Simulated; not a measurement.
SrBiIO₂ in space group Cmcm (No. 63; Sr on 4c, Bi on 4c, I on 4c, O on 8e) at seven volumes, r²SCAN (plane waves, PAW), shape and atoms relaxed at each. One row is withheld.

```tsv
V (Å³/atom)	P (GPa)	gap on the k-mesh (eV)
21.224	4.33	3.25
21.924	2.66	3.28
22.624	?	?
23.323	0.00	3.36
24.023	-1.03	3.41
24.723	-1.88	3.45
25.423	-2.52	3.45
```

Fit the shown pressures and predict the withheld one.

P = (3/2)B₀(x^(7/2) − x^(5/2))[1 + (3/4)(B′ − 4)(x − 1)] with x = (V₀/V)^(2/3). Least squares on the six rows gives V₀ = 23.318 Å³/atom, B₀ = 36.6 GPa, B′ = 4.97. At V = 22.624, x = 1.0203 and P = 1.19 GPa. The run itself gave 1.22 GPa.

Do the same for the gap.

A parabola in y = ln(V/V₀) gives E_g = 3.37 + (1.2)y + (-1)y² eV; at y = -0.0302 that is 3.33 eV. The run gave 3.31 eV.

The first step of the workflow began from a Materials Project structure, measured or hypothetical; the Crystallography Open Database files this formula in space group No. 63, but the cells were not matched. Whether it is the stable phase at ambient conditions was not checked. The r²SCAN relaxation kept the symmetry of its start; its stability against distortions is not shown here. Scalar-relativistic: spin–orbit coupling is off unless named, which matters more the heavier the elements.

Potentials: the later of the program's two PAW sets.
